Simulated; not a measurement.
A starting guess for Rh:

```
CELL_PARAMETERS angstrom
      0.00000     1.90000     1.90000
      1.90000     0.00000     1.90000
      1.90000     1.90000     0.00000
ATOMIC_POSITIONS crystal
  Rh 0.00000 0.00000 0.00000
```

Task: What pressure does PBE+D3(BJ) (plane waves, PAW) find here?

Result: -1.4 GPa.

Task: Cell and atoms are relaxed under the start's symmetry. What changes?

Result: The volume shrinks by 0.5 % and the energy changes by 0 meV/atom; space group Fm-3m. Structure at the end of this first relaxation, on a 15×15×15 k-mesh:
```
CELL_PARAMETERS angstrom
      0.00000     1.89673     1.89673
      1.89673     0.00000     1.89673
      1.89673     1.89673     0.00000
ATOMIC_POSITIONS crystal
  Rh 0.00000 0.00000 0.00000
```

Symmetry was held in the PBE+D3(BJ) relaxation. No spin polarisation was allowed. The pairwise dispersion correction was not fitted to metals.

Potentials: the earlier of the program's two PAW sets.
